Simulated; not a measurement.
# Relaxing a structure of TiCo

The start is a database structure of TiCo (Materials Project). Cell shape, volume and atoms are optimised at zero target pressure with PBEsol (plane waves to 420 eV, PAW, scalar-relativistic). The first steps use a coarse 11×11×11 k-mesh.

Input geometry:
```
CELL_PARAMETERS angstrom
      2.98611     0.00000     0.00000
      0.00000     2.98611     0.00000
      0.00000     0.00000     2.98611
ATOMIC_POSITIONS crystal
  Ti 0.00000 0.00000 0.00000
  Co 0.50000 0.50000 0.50000
```
Spin-polarised start, with parallel moments on Co.

Q: What pressure does the first self-consistent step give?

A: -7.5 GPa (negative: the cell is under tension).

Q: How does the volume change?

A: -4.5 %, from 13.31 to 12.71 Å³/atom.

Q: How do the shortest distances between atoms change?

A: The closest pairs of elements (up to four, under 3.6 Å), start → end: Co–Ti 2.59 → 2.55 Å; Co–Co 2.99 → 2.94 Å; Ti–Ti 2.99 → 2.94 Å.

Q: Is the relaxed structure metallic? Give its gap.

A: No gap (metallic).

Q: Give the final cell and atomic positions.

A: 
```cif
data_CoTi
_chemical_formula_sum 'Ti1 Co1'
_space_group_name_H-M_alt 'Pm-3m'
_space_group_IT_number 221
_space_group_name_Hall '-P 4 2 3'
_cell_length_a 2.94054
_cell_length_b 2.94054
_cell_length_c 2.94054
_cell_angle_alpha 90.000
_cell_angle_beta 90.000
_cell_angle_gamma 90.000
loop_
_atom_site_label
_atom_site_type_symbol
_atom_site_symmetry_multiplicity
_atom_site_Wyckoff_symbol
_atom_site_fract_x
_atom_site_fract_y
_atom_site_fract_z
_atom_site_occupancy
Ti1 Ti 1 a 0.00000 0.00000 0.00000 1
Co1 Co 1 b 0.50000 0.50000 0.50000 1
```

The space group stays Pm-3m (No. 221) (the run could not lower it); the end is CsCl type, with 2 atoms in the primitive magnetic cell. Final values are on a 16×16×16 k-mesh of the relaxed cell. Spin state reached: ferromagnetic (net 0.36 μB/atom), from parallel starting moments; other spin orders were not run from this start.

The run could not lose the symmetry of its start.

All atoms sit on sites fixed by symmetry, so only the cell could relax.
